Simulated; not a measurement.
Data sheet: Yb₃PbO (DFT)

Yb3PbO:
```cif
data_OPbYb3
_chemical_formula_sum 'Pb1 O1 Yb3'
_space_group_name_H-M_alt 'Pm-3m'
_space_group_IT_number 221
_space_group_name_Hall '-P 4 2 3'
_cell_length_a 4.78922
_cell_length_b 4.78922
_cell_length_c 4.78922
_cell_angle_alpha 90.000
_cell_angle_beta 90.000
_cell_angle_gamma 90.000
loop_
_atom_site_label
_atom_site_type_symbol
_atom_site_symmetry_multiplicity
_atom_site_Wyckoff_symbol
_atom_site_fract_x
_atom_site_fract_y
_atom_site_fract_z
_atom_site_occupancy
Pb1 Pb 1 a 0.00000 0.00000 0.00000 1
O1 O 1 b 0.50000 0.50000 0.50000 1
Yb1 Yb 3 c 0.00000 0.50000 0.50000 1
```

Space group Pm-3m (No. 221), anti-perovskite; conventional cell a = 4.7892 Å, b = 4.7892 Å, c = 4.7892 Å, α = 90.00°, β = 90.00°, γ = 90.00°.

Method: DFT-r²SCAN with PAW potentials. Structure relaxed to zero pressure with the same functional. Other levels are named where they apply.

Cell and energy:

```
Quantity                                                       Value
-----------------------------------------------------  -------------
Volume per atom                                             21.97 Å³
Density                                                  11.22 g/cm³
Formation energy from the elements (no fitted shifts)  -1.70 eV/atom
```

Electronic structure:

```
Item                                                                        Result
------------------------------------  --------------------------------------------
Electronic character                                             metallic (no gap)
Density of states at the Fermi level  0.11 states/eV per atom (mean over ±0.08 eV)
```

Magnetism:

```
Property                                           Value
--------------  ----------------------------------------
Magnetic order  non-magnetic (starting moments vanished)
```

Mechanics:

```
Item                                  Result
----------------------------------  --------
Bulk modulus (Birch–Murnaghan fit)  660 kbar
Pressure derivative B′                   4.5
```

Charges:

```
Property                               Value
-------------  -----------------------------
Bader charges  Pb -2.21, O -1.52, Yb +1.24 e
```

The workflow started from an entry of the Crystallography Open Database (COD). Whether it is the stable phase at ambient conditions was not checked. The r²SCAN relaxation kept the symmetry of its start; whether a distortion lowers the energy is not shown. The workflow began spin-polarised and lost its moments. The 4f shell is in the valence. No Hubbard U is applied. The compound may be a true metal, but semilocal functionals without U, or a wrong spin order, can also close a gap. The references are the lowest solids computed at this level, not always the standard phases (solids in place of the gases). Spin–orbit coupling is left out wherever it is not named.

Potentials: the later of the program's two PAW sets.
